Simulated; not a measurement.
Total density of states per atom from plane-wave PAW PBE, in 0.25 eV bins, energy from the Fermi level:

```
E (eV) | states/eV/atom
    -4.05 |  0.00
    -3.80 |  0.28
    -3.55 |  0.37
    -3.30 |  0.38
    -3.05 |  0.40
    -2.80 |  0.41
    -2.55 |  0.43
    -2.30 |  0.45
    -2.05 |  0.47
    -1.80 |  0.50
    -1.55 |  0.55
    -1.30 | # 0.63
    -1.05 | # 0.83
    -0.80 | # 0.96
    -0.55 | ############################## 36.0
    -0.30 | ################# 20.6
    -0.05 | # 1.14
     0.20 | # 1.70
     0.45 | ## 2.74
     0.70 | ##### 5.43
     0.95 | ## 2.76
     1.20 | ## 1.93
     1.45 | # 1.00
     1.70 | # 1.50
     1.95 | ## 2.35
     2.20 | #### 4.41
     2.45 | # 0.78
```

**Question.** Which of these materials gives this?
A) Yb, P6/mmm layer
B) CuW2, P6/mmm layer
C) Au2Pt, P6/mmm layer
D) Au2Rh, P6/mmm layer

**Answer.** A, Yb, P6/mmm layer

The layer was typed in or built on a layer type; whether it exists free-standing was not checked. It is flat by the symmetry kept. The cell was relaxed with PBE under the symmetry of its start; whether a distortion lowers the energy is not shown. The workflow began spin-polarised and lost its moments. The 4f shell is in the valence and full, so it carries no moment. No Hubbard U is applied. Spin–orbit coupling is left out wherever it is not named.

Potentials: the later of the program's two PAW sets.
